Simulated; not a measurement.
Input:

Input:
```yaml
crystal:
  lattice:
    - [3.0060958639, 0.0, 0.0]
    - [-1.503047932, 2.6033553844, 0.0]
    - [0.0, 0.0, 40.0]
  periodic: [true, true, false]
  atoms:
    - { symbol: O, position: [0.0, 0.0, 0.4148520706] }
    - { symbol: Ti, position: [0.3333333333, 0.6666666667, 0.4381716503] }
    - { symbol: N, position: [0.6666666667, 0.3333333333, 0.4689770882] }
    - { symbol: Ti, position: [0.0, 0.0, 0.5] }
    - { symbol: N, position: [0.3333333333, 0.6666666667, 0.5310229118] }
    - { symbol: Ti, position: [0.6666666667, 0.3333333333, 0.5618283497] }
    - { symbol: O, position: [0.0, 0.0, 0.5851479294] }
kpoints:
  mp_grid: { grid: [24, 24, 1] }
basis: { xc_grid: 2 }
hamiltonian:
  xc: pbe
  pseudopotentials: { kind: paw }
scf:
  occupations: { method: gaussian, width: 0.05 }
relax:
  f_tol: 0.002
  max_steps: 80
  cell: { stress_2d_tol: 0.01 }
output:
  eigenvalues: true
```

Output (shortened):

```
Pseudopotential: O, paw, valence charge 6
Pseudopotential: Ti, paw, valence charge 12
Pseudopotential: N, paw, valence charge 5
Functional definition: PBE
Crystal: 7 atoms, lattice volume = 313.037 Å³
Basis set: ecut = 420 eV, 5941 PW (Γ), exchange–correlation on 48×48×540 points (8 copies of the dense FFT grid, shifted against one another)
Bands: 36, of which v1, the nominal top of the filled ones, is band 29 counted from 1 (28 counted from 0)
Symmetry: 12 space group operations
Space group: P-3m1 (ITA 164), of the structure as read, at distance tolerance 6.8e-5 Å
k-points: 61 of 576
SCF iter   1: F=—  HF=-9412.466910 eV  |F-HF|=—  |Δ(HF+E_count)|=         —  Δρ=3.40e-3  dr2=6.93e-2  ethr=1.77e-3  ⟨swp⟩=10.2  Hψ=13718  notcnv=0
preconditioner: auto → LDOS
SCF iter   2: F=—  HF=-9412.468839 eV  |F-HF|=—  |Δ(HF+E_count)|=   1.93e-3  Δρ=3.71e-3  dr2=7.96e-2  ethr=1.19e-4  ⟨swp⟩=3.8  Hψ=6107  notcnv=0  defer=104
SCF iter   3: F=—  HF=-9412.458591 eV  |F-HF|=—  |Δ(HF+E_count)|=   1.02e-2  Δρ=7.78e-4  dr2=1.95e-3  ethr=1.19e-4  ⟨swp⟩=2.4  Hψ=3472  notcnv=0  defer=104
SCF iter   4: F=—  HF=-9412.458313 eV  |F-HF|=—  |Δ(HF+E_count)|=   2.79e-4  Δρ=1.45e-4  dr2=8.94e-5  ethr=3.36e-6  ⟨swp⟩=3.6  Hψ=4794  notcnv=0  defer=104
SCF iter   5: F=—  HF=-9412.458375 eV  |F-HF|=—  |Δ(HF+E_count)|=   6.22e-5  Δρ=6.63e-5  dr2=9.33e-6  ethr=1.54e-7  ⟨swp⟩=3.6  Hψ=5053  notcnv=0  defer=104
SCF iter   6: F=—  HF=-9412.458375 eV  |F-HF|=—  |Δ(HF+E_count)|=   1.60e-7  Δρ=8.75e-6  dr2=2.01e-7  ethr=1.61e-8  ⟨swp⟩=3.4  Hψ=4980  notcnv=0  defer=104
iter 7 did not close the SCF: its close was put off until two iterations running show no level that it waits for move by more than its bar …
SCF iter   7: F=-9412.458376 eV  HF=-9412.458376 eV  |F-HF|=3.25e-7  |Δ(HF+E_count)|=   9.95e-7  Δρ=3.11e-6  dr2=3.92e-8  ethr=1.72e-10  ⟨swp⟩=17.6  Hψ=14680  notcnv=0
iter 8 did not close the SCF: its close was put off until two iterations running show no level that it waits for move by more than its bar …
SCF iter   8: F=-9412.458376 eV  HF=-9412.458376 eV  |F-HF|=7.54e-8  |Δ(HF+E_count)|=   2.79e-7  Δρ=8.02e-7  dr2=1.26e-9  ethr=6.77e-11  ⟨swp⟩=4.0  Hψ=9064  notcnv=0
SCF iter   9: F=-9412.458376 eV  HF=-9412.458376 eV  |F-HF|=6.00e-9  |Δ(HF+E_count)|=   7.00e-8  Δρ=2.17e-7  dr2=1.57e-10  ethr=2.18e-12  ⟨swp⟩=3.5  Hψ=8376  notcnv=0
SCF 1 converged in 9 iterations: F = -9412.458376 eV  dr2 = 1.57e-10
relax step   1: F+E_penalty+E_count = -9412.45837644 eV  Δ(F+E_penalty+E_count) = +0.000e0 eV  max|allowed force component| = 2.462e-2 eV/Å  Δτ_max = 0.0000 Å  P = -0.009 N/m  Ω = 313.037 Å³  fix = [c, alpha, beta]  reactions: c +0.000 N/m  (9 SCF iters, dr2 …
Crystal: 7 atoms, lattice volume = 312.929 Å³
iter 1 solved again at ethr=7.40e-8 eV; its pass at ethr=3.10e-3 eV (dr2=4.29e-5 eV) is discarded
SCF iter   1: F=—  HF=-9412.458449 eV  |F-HF|=—  |Δ(HF+E_count)|=         —  Δρ=1.26e-4  dr2=4.36e-5  ethr=7.40e-8  ⟨swp⟩=3.1  Hψ=14957  notcnv=0
preconditioner: auto → LDOS
SCF iter   2: F=—  HF=-9412.458455 eV  |F-HF|=—  |Δ(HF+E_count)|=   5.58e-6  Δρ=9.08e-5  dr2=2.80e-5  ethr=7.40e-8  ⟨swp⟩=2.1  Hψ=3785  notcnv=0
SCF iter   3: F=—  HF=-9412.458502 eV  |F-HF|=—  |Δ(HF+E_count)|=   4.70e-5  Δρ=2.12e-5  dr2=1.62e-6  ethr=4.83e-8  ⟨swp⟩=3.0  Hψ=4128  notcnv=0
SCF iter   4: F=—  HF=-9412.458502 eV  |F-HF|=—  |Δ(HF+E_count)|=   6.67e-8  Δρ=7.19e-6  dr2=1.17e-7  ethr=2.79e-9  ⟨swp⟩=3.1  Hψ=4617  notcnv=0
SCF iter   5: F=-9412.458502 eV  HF=-9412.458502 eV  |F-HF|=6.90e-8  |Δ(HF+E_count)|=   8.94e-8  Δρ=1.35e-6  dr2=7.44e-9  ethr=6.53e-11  ⟨swp⟩=9.8  Hψ=12723  notcnv=0
SCF 2 converged in 5 iterations: F = -9412.458502 eV  dr2 = 7.44e-9
relax step   2: F+E_penalty+E_count = -9412.45850177 eV  Δ(F+E_penalty+E_count) = -1.253e-4 eV  max|allowed force component| = 9.627e-3 eV/Å  Δτ_max = 0.0021 Å  P = +0.035 N/m  Ω = 312.929 Å³  energy of the carried Pulay correction = +9.080e-5 eV  fix = [c, …
Crystal: 7 atoms, lattice volume = 312.992 Å³
iter 1 solved again at ethr=4.78e-8 eV; its pass at ethr=3.10e-3 eV (dr2=2.77e-5 eV) is discarded
SCF iter   1: F=—  HF=-9412.458408 eV  |F-HF|=—  |Δ(HF+E_count)|=         —  Δρ=5.93e-5  dr2=2.79e-5  ethr=4.78e-8  ⟨swp⟩=2.5  Hψ=14379  notcnv=0
preconditioner: auto → LDOS
SCF iter   2: F=—  HF=-9412.458409 eV  |F-HF|=—  |Δ(HF+E_count)|=   1.06e-6  Δρ=3.89e-5  dr2=9.19e-6  ethr=4.78e-8  ⟨swp⟩=2.6  Hψ=3521  notcnv=0
SCF iter   3: F=—  HF=-9412.458407 eV  |F-HF|=—  |Δ(HF+E_count)|=   2.74e-6  Δρ=9.58e-6  dr2=4.97e-7  ethr=1.59e-8  ⟨swp⟩=2.6  Hψ=3385  notcnv=0
SCF iter   4: F=—  HF=-9412.458462 eV  |F-HF|=—  |Δ(HF+E_count)|=   5.57e-5  Δρ=1.63e-6  dr2=7.65e-9  ethr=8.57e-10  ⟨swp⟩=3.6  Hψ=4566  notcnv=0
SCF iter   5: F=-9412.458462 eV  HF=-9412.458462 eV  |F-HF|=2.28e-8  |Δ(HF+E_count)|=   1.10e-7  Δρ=3.78e-7  dr2=1.69e-10  ethr=9.99e-12  ⟨swp⟩=8.2  Hψ=11784  notcnv=0
SCF 3 converged in 5 iterations: F = -9412.458462 eV  dr2 = 1.69e-10
relax step   3: F+E_penalty+E_count = -9412.45846248 eV  Δ(F+E_penalty+E_count) = +3.929e-5 eV  max|allowed force component| = 3.462e-3 eV/Å  Δτ_max = 0.0009 Å  P = +0.008 N/m  Ω = 312.992 Å³  energy of the carried Pulay correction = +3.823e-5 eV  fix = [c, …
Crystal: 7 atoms, lattice volume = 313.014 Å³
iter 1 solved again at ethr=8.43e-9 eV; its pass at ethr=3.10e-3 eV (dr2=4.89e-6 eV) is discarded
SCF iter   1: F=—  HF=-9412.458441 eV  |F-HF|=—  |Δ(HF+E_count)|=         —  Δρ=2.18e-5  dr2=4.93e-6  ethr=8.43e-9  ⟨swp⟩=2.2  Hψ=13919  notcnv=0
preconditioner: auto → LDOS
SCF iter   2: F=—  HF=-9412.458445 eV  |F-HF|=—  |Δ(HF+E_count)|=   4.02e-6  Δρ=1.44e-5  dr2=2.01e-6  ethr=8.43e-9  ⟨swp⟩=2.9  Hψ=3860  notcnv=0
SCF iter   3: F=—  HF=-9412.458445 eV  |F-HF|=—  |Δ(HF+E_count)|=   3.61e-7  Δρ=2.56e-6  dr2=3.55e-8  ethr=3.46e-9  ⟨swp⟩=2.7  Hψ=3461  notcnv=0
SCF iter   4: F=—  HF=-9412.458445 eV  |F-HF|=—  |Δ(HF+E_count)|=   4.98e-8  Δρ=6.92e-7  dr2=9.31e-10  ethr=6.12e-11  ⟨swp⟩=3.3  Hψ=4636  notcnv=0
SCF iter   5: F=-9412.458445 eV  HF=-9412.458445 eV  |F-HF|=3.26e-9  |Δ(HF+E_count)|=   4.67e-8  Δρ=1.73e-7  dr2=3.69e-11  ethr=1.29e-12  ⟨swp⟩=8.2  Hψ=11986  notcnv=0
SCF 4 converged in 5 iterations: F = -9412.458445 eV  dr2 = 3.69e-11
relax step   4: F+E_penalty+E_count = -9412.45844545 eV  Δ(F+E_penalty+E_count) = +1.703e-5 eV  max|allowed force component| = 1.507e-3 eV/Å  Δτ_max = 0.0003 Å  P = +0.004 N/m  Ω = 313.014 Å³  energy of the carried Pulay correction = +1.988e-5 eV  fix = [c, …
Crystal: 7 atoms, lattice volume = 313.014 Å³
iter 1 solved again at ethr=5.07e-7 eV; its pass at ethr=3.10e-3 eV (dr2=2.94e-4 eV) is discarded
SCF iter   1: F=—  HF=-9412.458367 eV  |F-HF|=—  |Δ(HF+E_count)|=         —  Δρ=1.96e-6  dr2=1.27e-8  ethr=5.07e-7  ⟨swp⟩=6.8  Hψ=23382  notcnv=0
preconditioner: auto → LDOS
SCF iter   2: F=—  HF=-9412.458429 eV  |F-HF|=—  |Δ(HF+E_count)|=   6.24e-5  Δρ=3.47e-6  dr2=4.23e-8  ethr=2.19e-11  ⟨swp⟩=6.9  Hψ=9907  notcnv=0
SCF iter   3: F=—  HF=-9412.458429 eV  |F-HF|=—  |Δ(HF+E_count)|=   1.36e-8  Δρ=1.11e-6  dr2=4.02e-9  ethr=2.19e-11  ⟨swp⟩=2.8  Hψ=3524  notcnv=0
SCF iter   4: F=—  HF=-9412.458429 eV  |F-HF|=—  |Δ(HF+E_count)|=  1.07e-10  Δρ=8.28e-7  dr2=2.25e-9  ethr=6.93e-12  ⟨swp⟩=2.0  Hψ=3415  notcnv=0
SCF iter   5: F=—  HF=-9412.458429 eV  |F-HF|=—  |Δ(HF+E_count)|=  1.69e-10  Δρ=4.84e-7  dr2=7.49e-10  ethr=3.87e-12  ⟨swp⟩=2.0  Hψ=3248  notcnv=0
SCF iter   6: F=—  HF=-9412.458429 eV  |F-HF|=—  |Δ(HF+E_count)|=  4.91e-11  Δρ=1.72e-7  dr2=1.05e-10  ethr=1.29e-12  ⟨swp⟩=2.8  Hψ=3911  notcnv=0
SCF iter   7: F=—  HF=-9412.458429 eV  |F-HF|=—  |Δ(HF+E_count)|=  1.33e-10  Δρ=3.73e-8  dr2=5.48e-12  ethr=1.81e-13 (applied; sched 1.00e-12)  ⟨swp⟩=3.3  Hψ=4807  notcnv=0
SCF iter   8: F=—  HF=-9412.458429 eV  |F-HF|=—  |Δ(HF+E_count)|=    0.00e0  Δρ=2.19e-8  dr2=1.54e-12  ethr=9.46e-15 (applied; sched 1.00e-12)  ⟨swp⟩=3.2  Hψ=4810  notcnv=0
SCF iter   9: F=-9412.458429 eV  HF=-9412.458429 eV  |F-HF|=2.73e-11  |Δ(HF+E_count)|=  9.46e-11  Δρ=1.49e-8  dr2=7.49e-13  ethr=1.00e-12  ⟨swp⟩=10.7  Hψ=12969  notcnv=0
SCF 5 converged in 9 iterations: F = -9412.458429 eV  dr2 = 7.49e-13
relax step   5: F+E_penalty+E_count = -9412.45842901 eV  Δ(F+E_penalty+E_count) = +1.644e-5 eV  max|allowed force component| = 1.505e-3 eV/Å  Δτ_max = 0.0000 Å  P = +0.003 N/m  Ω = 313.014 Å³  fix = [c, alpha, beta]  reactions: c +0.000 N/m  stress off target …
basis re-selected at this cell: Δ(F+E_penalty+E_count) = +1.644e-5 eV, ΔP = -0.001 N/m vs the last step
the relaxation is at rest under the 12 symmetry operations that the run kept from its start: a minimum is not shown …
SCF converged after 9 iterations
Free energy (F): -9412.458429 eV
Harris-Foulkes:  -9412.458429 eV  (|F-HF|=2.73e-11)
Internal energy: -9412.455571 eV  (E = F + TS)
E sigma→0 (E₀):  -9412.457000 eV
Entropy (-TS):   -0.002858 eV (-0.408 meV/atom)
Fermi energy:    -5.504967 eV
--- Per-component energies (eV) ---
  E_band       = -1548.865747
  E_kinetic    = 1434.440760
  E_local      = -288020.167985  (includes V_loc(G=0)·N_el)
  E_nonlocal   = 201.463450
  E_hartree    = 143082.290758
  E_xc         = -565.396274
  E_vxc        = -714.099539  (∫ρ·V_xc dr)
  E_paw        = -3708.897631  (= ΣΔE_a)
  E_vpaw       = -615.089365  (= ΣTr[D̂ρ^β])
  E_aug_tail   = 0.005496  (compensation charges beyond the density's cutoff)
  E_ewald      = 138163.805854
  E_smearing   = -0.002858  (= −TS)
  E_closure    = 0.000000  (closes the sum)
  Σ components = -9412.458429   (vs F -9412.458429, Δ=0.00e0)
  [band-id]    e_kinetic+e_local+e_nonlocal+2·e_hartree+e_vxc+e_vpaw+e_augmentation_tail = -1548.865665   (vs E_band -1548.865747, Δ=8.28e-5)
--- Forces (eV/Å), atoms counted from 1 ---
  atom   1  O      0.00000000     0.00000000    -0.00143008
  atom   2  Ti     0.00000000     0.00000000     0.00150492
  atom   3  N      0.00000000     0.00000000     0.00061347
  atom   4  Ti     0.00000000     0.00000000     0.00000000
  atom   5  N      0.00000000     0.00000000    -0.00061347
  atom   6  Ti     0.00000000     0.00000000    -0.00150492
  atom   7  O      0.00000000     0.00000000     0.00143008
  max |Σ_I F_I| component: 1.85e-17 eV/Å
--- 2D stress c σ (N/m, compression-positive) ---
        0.003385       0.000000       0.000000
        0.000000       0.003385       0.000000
        0.000000       0.000000       0.000000
  P = ½ c Tr σ = 0.0034 N/m
--- Band table (eV; the first three rows and the last of 61) ---
  k-point 0: bands = ["-63.9022", "-63.9009", "-63.2202", "-40.2786", "-40.2201", "-39.9368", "-39.9368", "-39.9363", "-39.9363", "-39.5044", "-39.3015", "-39.3015", "-24.9161", "-24.8851", "-21.8810", "-20.7175", "-12.8832", "-11.5238", "-11.3517", …
  k-point 1: bands = ["-63.9011", "-63.8998", "-63.2191", "-40.2758", "-40.2185", "-39.9464", "-39.9459", "-39.9387", "-39.9382", "-39.5028", "-39.3094", "-39.3031", "-24.9027", "-24.8730", "-21.8657", "-20.7228", "-12.8628", "-11.5369", "-11.3363", …
  k-point 2: bands = ["-63.8978", "-63.8965", "-63.2161", "-40.2677", "-40.2139", "-39.9755", "-39.9727", "-39.9441", "-39.9435", "-39.4983", "-39.3325", "-39.3081", "-24.8641", "-24.8383", "-21.8202", "-20.7376", "-12.8036", "-11.5609", "-11.2934", …
  k-point 60: bands = ["-63.8271", "-63.8271", "-63.1511", "-40.3429", "-40.3296", "-40.2597", "-40.2597", "-40.1013", "-40.1013", "-39.6043", "-39.6043", "-39.4337", "-24.2849", "-24.2848", "-20.6044", "-20.6044", "-12.1989", "-11.7418", "-11.7418", …
--- Relaxed structure (4 steps of the walk, 4 accepted, 1 SCFs on fresh bases) ---
  F+E_penalty+E_count = -9412.45842901 eV   max|allowed force component| = 1.505e-3 eV/Å   (the final SCF, on the basis selected at the relaxed cell)
  cell:  # Å, volume = 313.0136 Å³
    - [3.005981498000205, 2.8866389154285556e-11, -1.6706576739795417e-129]
    - [-1.5029907490251015, 2.603256340559746, 4.453498364454265e-129]
    - [-2.2230264763888933e-128, 5.559240277631345e-128, 40.0]
  atoms:
    - { symbol: O, position: [0.0, 0.0, 0.4148294193229855] }
    - { symbol: Ti, position: [0.33333333333333337, 0.6666666666666667, 0.43813840972203416] }
    - { symbol: N, position: [0.6666666666666666, 0.3333333333333333, 0.46899502616040556] }
    - { symbol: Ti, position: [0.0, 0.0, 0.49999999999999994] }
    - { symbol: N, position: [0.33333333333333337, 0.6666666666666667, 0.5310049738395944] }
    - { symbol: Ti, position: [0.6666666666666666, 0.3333333333333333, 0.5618615902779657] }
    - { symbol: O, position: [0.0, 0.0, 0.5851705806770146] }
```

Cost: roughly 5 core-minutes on shared cores.

The layer was typed in or built on a layer type; whether it exists free-standing was not checked. The cell was relaxed with PBE under the symmetry of its start; its stability against distortions is not shown here. No spin polarisation was allowed.

Potentials: the later of the program's two PAW sets.

The program is a plane-wave DFT code.
